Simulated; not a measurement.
Cr$_{2}$CF$_{2}$:
```xyz
5
Lattice="3.0391 0.0000 0.0000 -1.5196 2.6320 0.0000 0.0000 0.0000 35.0000" Properties=species:S:1:pos:R:3 pbc="T T F"
F      0.0000     1.7546    15.2887
Cr     1.5196     0.8773    16.4933
C      0.0000     0.0000    17.5000
Cr     0.0000     1.7546    18.5067
F      1.5196     0.8773    19.7113
```
The run is spin-polarised; directions of the spins, atom by atom: 0 ↓ 0 ↑ 0.
The layer is periodic in x and y and isolated along z.

Relaxed with PBE.

Q: All from PBE (plane waves, PAW), unless another level is named. Give the hole effective mass, in the valley at the M point (0, 1/2, 0), which lies along y from Γ.

A: 5.2 along x, 7.5 along y (mₑ).

Q: Next, the ionisation potential (Kohn–Sham)?

A: 6.24 eV.

Q: Predict the electron affinity (Kohn–Sham).

A: 5.07 eV.

Space group P-3m1 (M2XT2 MXene (fcc sites)-type). The layer was typed in or built on a layer type; whether it exists free-standing was not checked. The PBE relaxation kept the symmetry of its start, as lowered by the spin order; whether a distortion lowers the energy is not shown. The final state is antiferromagnetic, chosen from 4 collinear starts compared on coarse meshes (ties went to the first, and starts can fall back to one state), not a proven ground state. No Hubbard U is applied. Point labels and valley counts follow the cell and symmetry of the run, lower than the named group.

Potentials: the later of the program's two PAW sets.

Edges and masses are those of Kohn–Sham bands, whose gap is no quasiparticle gap.
